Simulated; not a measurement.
SiO$_{2}$:
```yaml
crystal:
  lattice:
    - [1.31219, 0.75760, 5.84512]
    - [-1.31219, 0.75760, 5.84512]
    - [0.00000, -1.51519, 5.84512]
  atoms:
    - { symbol: Si, position: [0.99999, 0.99999, 0.99999] }
    - { symbol: O, position: [0.72867, 0.72867, 0.72867] }
    - { symbol: O, position: [0.60465, 0.60465, 0.60465] }
```

Relaxed with PBE. Special points in fractions of this cell's reciprocal vectors: Γ (0.000, 0.000, 0.000); T (0.500, 0.500, 0.500); H2 (0.822, 0.178, 0.500); H0 (0.500, -0.178, 0.178); L (0.500, 0.000, 0.000); S0 (0.339, -0.339, 0.000); S2 (0.661, 0.000, 0.339); F (0.500, 0.000, 0.500).

Q: List the band energies nearest the valence-band maximum at these points for PBE in a plane-wave PAW code.

A: In eV from the valence-band maximum; about four levels below and three above (degenerate sets whole), none deeper than 8.9 eV; points with the same levels are listed once.

```
k                           below            above
--  -----------------------------  ---------------
Γ   -2.02 -2.02 -0.94 -0.65 -0.65   3.19 9.09 9.91
T   -2.02 -2.02 -1.36 -0.65 -0.65  3.46 8.37 11.16
H2        -4.91 -4.07 -4.02 -0.01  5.51 7.72 13.27
L         -4.41 -3.49 -1.76 -0.10  4.01 6.59 11.41
S0        -4.89 -4.07 -4.05 -0.01  5.52 7.72 13.26
F         -4.37 -3.49 -1.76 -0.17  4.04 6.67 11.37
```

Space group R3m. The cell is a constructed one: a structure type filled with these elements; neither database checked (COD, Materials Project) lists it. It is not the phase usual at ambient conditions (space group No. 92, 152, 154). Symmetry was held in the PBE relaxation; its stability against distortions is not shown here. A crystal of weakly bound layers computed without a dispersion correction: the cell and the soft elastic constants depend strongly on that.

Potentials: the later of the program's two PAW sets.
